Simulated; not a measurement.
The cell whose phonons are given is a generated cell of W: the first start was made by placing the elements on the sites of a structure type, and the end was not matched to a known phase here, so it may be hypothetical. Known forms of W include space group No. 229.

Phonons of a relaxed structure of W by density-functional perturbation theory (low response-accuracy setting, no LO–TO term) at Γ and zone-boundary points with q components 0 or ½ of the primitive reciprocal vectors. Computed with r2SCAN (plane waves to 500 eV, PAW, scalar-relativistic). Γ-centred k-mesh 16×16×16, Fermi–Dirac smearing 0.05 eV. The values are rounded to 5 cm⁻¹; in metals and narrow-gap cells they move by 10 % and more with mesh and smearing.

```
CELL_PARAMETERS angstrom
      0.00000     2.00864     2.00864
      2.00864     0.00000     2.00864
      2.00864     2.00864     0.00000
ATOMIC_POSITIONS crystal
  W  0.00000 0.00000 0.00000
```

Space group Fm-3m (No. 225), fcc (Cu type).

```
q            wavenumbers (cm⁻¹; i marks imaginary)
-----------  -------------------------------------
Γ                                           0 (×3)
L (½, 0, 0)                          15i (×2), 235
X (½, ½, 0)                          105 (×2), 220
```

Question: What do these wavenumbers say about the structure?

Answer: The softest mode, at L, is slightly imaginary, about 15i cm⁻¹, which is within numerical noise, so these points alone cannot settle whether the structure is stable. Other wavevectors were not sampled, and they matter here: fcc W is known to be unstable against the tetragonal (Bain) strain that leads to bcc, which shows in long-wavelength modes near Γ and not at these points.

No spin polarisation in the result.
